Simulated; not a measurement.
An input:

Input:
```yaml
crystal:
  lattice:
    - [4.6638270784, 0.0, 0.0]
    - [0.0, 4.6638270784, 0.0]
    - [0.0, 0.0, 4.6638270784]
  atoms:
    - { symbol: Si, position: [0.1619609593, 0.3380390407, 0.6619609593] }
    - { symbol: Si, position: [0.3380390407, 0.6619609593, 0.1619609593] }
    - { symbol: Si, position: [0.6619609593, 0.1619609593, 0.3380390407] }
    - { symbol: Si, position: [0.8380390407, 0.8380390407, 0.8380390407] }
    - { symbol: Ru, position: [0.8692723084, 0.6307276916, 0.3692723084] }
    - { symbol: Ru, position: [0.6307276916, 0.3692723084, 0.8692723084] }
    - { symbol: Ru, position: [0.3692723084, 0.8692723084, 0.6307276916] }
    - { symbol: Ru, position: [0.1307276916, 0.1307276916, 0.1307276916] }
kpoints:
  mp_grid: { grid: [6, 6, 6] }
  band_path:
    path:
      - [[0.0, 0.0, 0.0], [0.0, 0.5, 0.0], [0.5, 0.5, 0.0], [0.0, 0.0, 0.0], [0.5, 0.5, 0.5], [0.0, 0.5, 0.0]]  # Γ-X-M-Γ-R-X
      - [[0.5, 0.5, 0.5], [0.5, 0.5, 0.0], [0.5, 0.0, 0.0]]  # R-M-X_1
      - [VBM, CBM]
    npoints: 16
basis: { xc_grid: 2 }
hamiltonian:
  xc: lda
  pseudopotentials: { kind: paw }
scf:
  n_extra_bands: 16
  convergence: { dr2_threshold: 0.0000000001 }
  occupations: { method: fixed }
checkpoint: { write: static.run }
output:
  forces: true
  stress: true
  eigenvalues: true
  cutoff_correction: 700 eV
  dos:
    e_range: [-15.0, 12.0]
    de: 0.05
    nscf_kmesh: { grid: [9, 9, 9] }
    projected: { site_lists: { cell: [Ru, Si] } }
```

Q: How many symmetry operations and irreducible k-points will the run report?

A: 12 operations, 24 of 216 k-points.

Q: With a cutoff of 420 eV, how many plane waves at Γ?

A: 1935.

It took around 80 core-seconds (rough) on shared server cores.

Space group P2_13. Symmetry was held in the LDA relaxation. No spin polarisation was allowed.

Potentials: the later of the program's two PAW sets.

The program is a plane-wave DFT code.
